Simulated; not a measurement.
Rh (fcc (Cu type)), relaxed and computed with several functionals (plane waves, PAW).

```tsv
functional	a (Å)	B₀ by P(V) fit (GPa)
r²SCAN	3.800	282
PBEsol	___	___
PBE	3.830	257
LDA	3.754	317
```

Question: What belongs in the gaps?

Answer: 
- PBEsol, a (Å): 3.780
- PBEsol, B₀ by P(V) fit (GPa): 295

All cells were relaxed under the symmetry of their starts (and spin orders); stability against distortions was not tested throughout. Rows with no word on spin ran without spin polarisation. Spin–orbit coupling is left out wherever it is not named.

Potentials: the earlier of the program's two PAW sets. The files were generated under PBE; for other functionals the program regenerates the frozen cores, and for LDA and PBEsol the local potential too.

The program is a plane-wave DFT code.
